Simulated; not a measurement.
Te$_{2}$Pd in space group R-3m (No. 166; Pd on 3a, Te on 6c), the unnamed program at the PBE+D3(BJ) level (PAW), all energies at zero smearing, with the estimated change up to a 700 eV cutoff added, with one set of potentials and settings (totals compare only within such a set). Cell of 3 atoms (1 Pd, 2 Te): -20935.308 eV.

```tsv
element	reference phase	E (eV/atom)
Pd	Fm-3m, 1 atoms in the cell	-6973.5676
Te	P3_221, 3 atoms in the cell	-6980.4930
```

Formation energy per atom, worked out: (-20935.308 − 1×(-6973.5676) − 2×(-6980.4930))/3 = -0.251 eV/atom (-24 kJ per mol of atoms), at 0 K, without zero-point energy or fitted corrections.

A made-up cell: these elements were put on the sites of a structure type; neither database checked (COD, Materials Project) lists it. COD files the formula under space group No. 164, so this cell is another polymorph or a model. Whether it is the stable phase at ambient conditions was not checked. The PBE+D3(BJ) relaxation kept the symmetry of its start; whether a distortion lowers the energy is not shown. The run is not spin-polarised. The references are the lowest solids computed at this level, not always the standard phases. Spin–orbit coupling is left out wherever it is not named.

Potentials: the earlier of the program's two PAW sets.
